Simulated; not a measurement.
A starting guess for TaAl:

```xyz
2
Lattice="3.1467 0.0000 0.0000 0.0000 3.1467 0.0000 0.0000 0.0000 3.1467" Properties=species:S:1:pos:R:3 pbc="T T T"
Ta     0.0000     0.0000     0.0000
Al     1.5734     1.5734     1.5734
```

**Question.** What pressure does the unnamed program at the PBE level (PAW) find here?

**Answer.** 13.1 GPa.

**Question.** Cell and atoms are relaxed under the start's symmetry. What changes?

**Answer.** The volume grows by 7.7 % and the energy changes by -46 meV/atom; space group Pm-3m. Structure at the end of this first relaxation, on a 10×10×10 k-mesh:
```xyz
2
Lattice="3.2255 0.0000 0.0000 0.0000 3.2255 0.0000 0.0000 0.0000 3.2255" Properties=species:S:1:pos:R:3 pbc="T T T"
Ta     0.0000     0.0000     0.0000
Al     1.6127     1.6127     1.6127
```

The start of the workflow was typed in or built on a structure type; neither database checked (COD, Materials Project) lists it. Whether it is the stable phase at ambient conditions was not checked. The cell was relaxed with PBE under the symmetry of its start; its stability against distortions is not shown here. No spin polarisation was allowed. Spin–orbit coupling is left out wherever it is not named.

Potentials: the later of the program's two PAW sets.
